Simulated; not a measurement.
A run. Input:

Input:
```yaml
crystal:
  lattice:
    - [6.107, 1.5185, 0.0]
    - [-6.107, 1.5185, 0.0]
    - [-1.385965, 0.0, 5.629912]
  atoms:
    - { symbol: Ga, position: [0.0905, 0.9095, 0.7946] }
    - { symbol: Ga, position: [0.9095, 0.0905, 0.2054] }
    - { symbol: Ga, position: [0.6587, 0.3413, 0.314] }
    - { symbol: Ga, position: [0.3413, 0.6587, 0.686] }
    - { symbol: O, position: [0.1645, 0.8355, 0.1098] }
    - { symbol: O, position: [0.8355, 0.1645, 0.8902] }
    - { symbol: O, position: [0.1733, 0.8267, 0.5632] }
    - { symbol: O, position: [0.8267, 0.1733, 0.4368] }
    - { symbol: O, position: [0.4959, 0.5041, 0.2566] }
    - { symbol: O, position: [0.5041, 0.4959, 0.7434] }
kpoints:
  mp_grid: { grid: [8, 8, 4] }
hamiltonian:
  xc: r2scan
  pseudopotentials: { kind: paw }
scf:
  occupations: { method: gaussian, width: 0.05 }
relax:
  f_tol: 0.02
  max_steps: 150
  cell: {}
output: { eigenvalues: true }
```

Output (shortened):

```
basis.fft_grid_basis auto: the FFT boxes are laid along the combinations [[1, 1, 0], [0, 1, 0], [0, 0, 1]] of the cell's own vectors, 3.037, 6.293 and 5.798 Å …
Pseudopotential: Ga, paw, valence charge 13
Pseudopotential: O, paw, valence charge 6
Functional definition: r2SCAN
Crystal: 10 atoms, lattice volume = 104.418 Å³
Basis set: ecut = 500 eV, 2661 PW (Γ), FFT grids on a1+a2, a2, a3, exchange–correlation on 96×192×180 points (64 copies of the dense FFT grid, shifted against one another)
Bands: 54, of which v1, the nominal top of the filled ones, is band 44 counted from 1 (43 counted from 0)
Symmetry: 4 space group operations
Space group: C2/m (ITA 12), of the structure as read, at distance tolerance 4.7e-5 Å
k-points: 78 of 256
SCF 1 converged in 8 iterations: F = -18577.838580 eV  dr2 = 1.47e-8
relax step   1: F+E_penalty+E_count = -18577.83857965 eV  Δ(F+E_penalty+E_count) = +0.000e0 eV  max|allowed force component| = 1.111e-1 eV/Å  Δτ_max = 0.0000 Å  P = +1.269 GPa  Ω = 104.418 Å³  (8 SCF iters, dr2 threshold 1.00e-7 eV, accepted)
Crystal: 10 atoms, lattice volume = 104.829 Å³
Basis set: ecut = 500 eV, 2667 PW (Γ), FFT grids on a1+a2, a2, a3, exchange–correlation on 96×192×180 points (64 copies of the dense FFT grid, shifted against one another)
SCF 2 converged in 5 iterations: F = -18577.841222 eV  dr2 = 3.24e-7
relax step   2: F+E_penalty+E_count = -18577.84122166 eV  Δ(F+E_penalty+E_count) = -2.642e-3 eV  max|allowed force component| = 4.277e-2 eV/Å  Δτ_max = 0.0061 Å  P = +0.474 GPa  Ω = 104.829 Å³  energy of the carried Pulay correction = -3.405e-4 eV  (5 SCF …
Crystal: 10 atoms, lattice volume = 105.061 Å³
SCF 3 converged in 5 iterations: F = -18577.841642 eV  dr2 = 8.52e-8
relax step   3: F+E_penalty+E_count = -18577.84164208 eV  Δ(F+E_penalty+E_count) = -4.204e-4 eV  max|allowed force component| = 2.037e-2 eV/Å  Δτ_max = 0.0020 Å  P = -0.006 GPa  Ω = 105.061 Å³  energy of the carried Pulay correction = -5.324e-4 eV  (5 SCF …
Crystal: 10 atoms, lattice volume = 105.066 Å³
SCF 4 converged in 5 iterations: F = -18577.841686 eV  dr2 = 6.50e-9
relax step   4: F+E_penalty+E_count = -18577.84168563 eV  Δ(F+E_penalty+E_count) = -4.355e-5 eV  max|allowed force component| = 9.230e-3 eV/Å  Δτ_max = 0.0006 Å  P = -0.029 GPa  Ω = 105.066 Å³  energy of the carried Pulay correction = -5.359e-4 eV  (5 SCF …
Crystal: 10 atoms, lattice volume = 105.066 Å³
SCF 5 converged in 5 iterations: F = -18577.842230 eV  dr2 = 4.89e-11
relax step   5: F+E_penalty+E_count = -18577.84222972 eV  Δ(F+E_penalty+E_count) = -5.441e-4 eV  max|allowed force component| = 9.274e-3 eV/Å  Δτ_max = 0.0000 Å  P = -0.031 GPa  Ω = 105.066 Å³  stress off target by 4.18e-2 GPa  SCF on the basis re-selected at …
SCF converged after 5 iterations
Stability not checked: this state was not tested for a lower state beside it, because too few of the mixer's solves of this state at the end of the SCF gave a …
Free energy (F): -18577.842230 eV
Harris-Foulkes:  -18577.842230 eV  (|F-HF|=1.16e-10)
Internal energy: -18577.842230 eV  (E = F + TS)
E sigma→0 (E₀):  -18577.842230 eV
Fermi energy:    9.200608 eV
--- Per-component energies (eV) ---
  E_band       = -158.789249
  E_kinetic    = 1524.503133
  E_local      = -9130.055493  (includes V_loc(G=0)·N_el)
  E_nonlocal   = 2029.596266
  E_hartree    = 4110.425930
  E_xc         = -683.876997
  E_vxc        = -863.102818  (∫ρ·V_xc dr)
  E_paw        = -9017.159612  (= ΣΔE_a)
  E_vpaw       = -1992.306790  (= ΣTr[D̂ρ^β])
  E_aug_tail   = 0.005974  (compensation charges beyond the density's cutoff)
  E_vtau       = 51.718911  (kinetic-family band-sum trace: ∫τ·v_τ [+ j·A + Jᵃ·Aᵃ] dr)
  E_ewald      = -7408.477507
  E_core_change = -2.803925  (= ΣΔE_core)
  E_smearing   =  0.000000  (= −TS)
  E_closure    = 0.000000  (closes the sum)
  Σ components = -18577.842230   (vs F -18577.842230, Δ=0.00e0)
--- Forces (eV/Å), atoms counted from 1 ---
  atom   1  Ga     0.00183101     0.00000000     0.00741668
  atom   2  Ga    -0.00183101     0.00000000    -0.00741668
  atom   3  Ga    -0.00927433     0.00000000     0.00556939
  atom   4  Ga     0.00927433     0.00000000    -0.00556939
  atom   5  O      0.00204172     0.00000000    -0.00600009
  atom   6  O     -0.00204172     0.00000000     0.00600009
  atom   7  O      0.00028309     0.00000000    -0.00318191
  atom   8  O     -0.00028309     0.00000000     0.00318191
  atom   9  O      0.00610183     0.00000000     0.00287634
  atom  10  O     -0.00610183     0.00000000    -0.00287634
  max |Σ_I F_I| component: 1.73e-18 eV/Å
--- Stress (GPa, compression-positive) ---
       -0.020204       0.000000       0.001731
        0.000000      -0.029718       0.000000
        0.001737       0.000000      -0.041615
  P = ⅓ Tr σ = -0.0305 GPa (-0.305 kbar)
--- Band table (eV; the first three rows and the last of 78) ---
  k-point 0: bands = ["-12.1270", "-10.9896", "-10.9740", "-10.8484", "-10.4040", "-10.3842", "-5.5408", "-5.4871", "-5.4821", "-5.4221", "-5.3407", "-5.3230", "-5.3191", "-5.2908", "-5.2420", "-5.1129", "-5.0825", "-5.0804", "-5.0761", "-5.0752", "-5.0501", …
  k-point 1: bands = ["-12.0229", "-11.1848", "-10.9773", "-10.7688", "-10.4641", "-10.3414", "-5.5229", "-5.4899", "-5.4841", "-5.4186", "-5.4052", "-5.3262", "-5.3237", "-5.3001", "-5.2410", "-5.1151", "-5.1120", "-5.1013", "-5.0981", "-5.0636", "-5.0474", …
  k-point 2: bands = ["-11.8610", "-11.4055", "-10.9854", "-10.7084", "-10.4865", "-10.3445", "-5.4914", "-5.4873", "-5.4868", "-5.4752", "-5.3951", "-5.3880", "-5.3102", "-5.2773", "-5.2473", "-5.1248", "-5.1207", "-5.1193", "-5.0922", "-5.0920", "-5.0456", …
  k-point 77: bands = ["-11.7309", "-11.3286", "-11.1590", "-10.8076", "-10.5407", "-10.2670", "-5.5275", "-5.4975", "-5.4959", "-5.4872", "-5.4222", "-5.4211", "-5.3028", "-5.2881", "-5.2723", "-5.2302", "-5.1205", "-5.1190", "-5.1110", "-5.1085", "-5.0433", …
--- Relaxed structure (4 steps of the walk, 4 accepted, 1 SCFs on fresh bases) ---
  F+E_penalty+E_count = -18577.84222972 eV   max|allowed force component| = 9.274e-3 eV/Å   (the final SCF, on the basis selected at the relaxed cell)
  cell:  # Å, volume = 105.0656 Å³
    - [6.127856074643124, 1.519826556353138, 0.0019443885371443219]
    - [-6.127856074643124, 1.519826556353138, -0.0019443885371443236]
    - [-1.388905732460263, -3.424204439076721e-18, 5.640192830557244]
  atoms:
    - { symbol: Ga, position: [0.09045062869799243, 0.9095493713020077, 0.7945902787243936] }
    - { symbol: Ga, position: [0.9095493713020079, 0.09045062869799242, 0.20540972127560617] }
    - { symbol: Ga, position: [0.6587970648606929, 0.3412029351393072, 0.3142738575320526] }
    - { symbol: Ga, position: [0.3412029351393073, 0.6587970648606929, 0.6857261424679473] }
    - { symbol: O, position: [0.1641569707714337, 0.8358430292285666, 0.1090643951539841] }
    - { symbol: O, position: [0.8358430292285665, 0.16415697077143374, 0.8909356048460157] }
    - { symbol: O, position: [0.17335689502175872, 0.8266431049782416, 0.5635372217973911] }
    - { symbol: O, position: [0.8266431049782416, 0.17335689502175872, 0.43646277820260887] }
    - { symbol: O, position: [0.49630775632358337, 0.5036922436764167, 0.2562581174626065] }
    - { symbol: O, position: [0.5036922436764169, 0.49630775632358337, 0.7437418825373932] }
```

Cost: around 4 core-minutes (rough) on shared cores.

The cell was relaxed with r²SCAN under the symmetry of its start. Spin–orbit coupling is left out wherever it is not named.

Potentials: the later of the program's two PAW sets.

The program is a plane-wave DFT code.
